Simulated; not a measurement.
# Energy landscape near a Li3Sb structure

Theory: DFT PBE, scalar-relativistic, plane waves, PAW.

Settings: cutoff 420 eV, Γ-centred mesh 8×8×8 on the computed 4-atom cell, Gaussian smearing of 0.02 eV; no spin polarisation.

Reference cell:

```
Li Sb
1.0
     0.00000    3.27950    3.27950
     3.27950    0.00000    3.27950
     3.27950    3.27950    0.00000
Li Sb
3 1
Direct
  0.50000 0.50000 0.50000
  0.25000 0.25000 0.25000
  0.75000 0.75000 0.75000
  0.00000 0.00000 0.00000
```

Each variant moves atoms of this cell by the vectors given, if any (Å), and then applies a symmetric strain (tensor components, Cartesian axes). The reference cell isn't relaxed at this level. Energies are per atom at zero smearing, counted from the lowest variant. Pressure is positive in compression.

1. strain (xx yy zz yz xz xy, %) -3.59 -3.59 -3.59 0.00 0.00 0.00
2. strain (xx yy zz yz xz xy, %) -1.87 -5.18 0.50 1.49 -2.83 0.70; moves: Li1 (-0.033, -0.047, -0.150); Li2 (0.209, -0.130, -0.214); Li3 (-0.126, 0.115, 0.272); Sb4 (-0.050, 0.062, 0.093)
3. strain (xx yy zz yz xz xy, %) -0.51 -2.01 -0.51 0.00 0.00 0.00
4. strain (xx yy zz yz xz xy, %) -1.15 -1.15 -1.15 0.00 0.00 0.00

```json
{"variant": "1", "ΔE (meV/atom)": "?", "P (GPa)": "?", "largest force (eV/Å)": "?", "gap on mesh (eV)": "?", "space group": "?"}
{"variant": "2", "ΔE (meV/atom)": "91.6", "P (GPa)": "4.11", "largest force (eV/Å)": "0.82", "gap on mesh (eV)": "0.24", "space group": "P1"}
{"variant": "3", "ΔE (meV/atom)": "0.0", "P (GPa)": "0.91", "largest force (eV/Å)": "0.00", "gap on mesh (eV)": "0.67", "space group": "I4/mmm"}
{"variant": "4", "ΔE (meV/atom)": "0.3", "P (GPa)": "1.06", "largest force (eV/Å)": "0.00", "gap on mesh (eV)": "0.73", "space group": "Fm-3m"}
```

Problem. Give the withheld rows.

Solution.
| variant | ΔE (meV/atom) | P (GPa) | largest force (eV/Å) | gap on mesh (eV) | space group |
| --- | --- | --- | --- | --- | --- |
| 1 | 19.7 | 4.19 | 0.00 | 0.77 | Fm-3m |

Spin-orbit coupling is left out, which matters for the bands of heavy elements.

Timing: 4 timed runs behind this (PBE single point; inputs of 4 atoms) took 0.71 to 8.9 s of wall time each, on one thread (processor not recorded). The program was a development build.
